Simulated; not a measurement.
Starting cell, Ti (space group P6/mmm):

```
CELL_PARAMETERS angstrom
      4.45092     0.00000     0.00000
     -2.22546     3.85461     0.00000
      0.00000     0.00000     5.54128
ATOMIC_POSITIONS crystal
  Ti 0.00000 0.00000 0.00000
  Ti 0.00000 0.00000 0.50000
  Ti 0.33333 0.66667 0.25000
  Ti 0.33333 0.66667 0.75000
  Ti 0.66667 0.33333 0.25000
  Ti 0.66667 0.33333 0.75000
```

The atoms are displaced by Q × the pattern below (from a DFPT mode at A = (0.0, 0.0, 0.5), largest move 1; Q in Å), at fixed cell. (q is in reciprocal vectors of the primitive cell; the cell shown is doubled to hold the pattern.)

```tsv
atom	x	y	z
Ti3	0.000	0.000	-1.000
Ti4	0.000	0.000	1.000
Ti5	0.000	0.000	1.000
Ti6	0.000	0.000	-1.000
```

Atoms not listed stay in place.

Computed with LDA (plane waves to 420 eV, PAW, scalar-relativistic). k mesh 12×12×9 (Γ-centred), Fermi-Dirac smearing 0.05 eV. Left out: 6 of 13 points, with atoms too close for the PAW data. With partly filled bands, energies and forces of such displacements shift with the k mesh and the smearing. This structure of Ti comes from the Materials Project and wasn't matched to a measured cell, so whether it has been observed is unchecked; the measured ambient cells at hand have space group No. 194 or 229. Ti is run without spin polarisation. Ti was relaxed with its symmetry unable to fall.

```tsv
Q (Å)	−dE/dQ from forces (eV/Å)
-0.140	8.496
-0.093	5.779
-0.047	2.873
0.000	0.000
0.047	-2.873
0.093	-5.779
0.140	-8.496
```

Task: What harmonic wavenumber does the curvature at Q = 0 give?

Result: 295 cm⁻¹. E″ = 61.44 eV/Å², M = Σ mᵢ|uᵢ|² = 191.5 u, ν̃ = 521.5·√(|E″|/M).

(For displaced atoms, the force is minus the slope of the energy, and its curvature is a force constant, which sets phonon frequencies.)
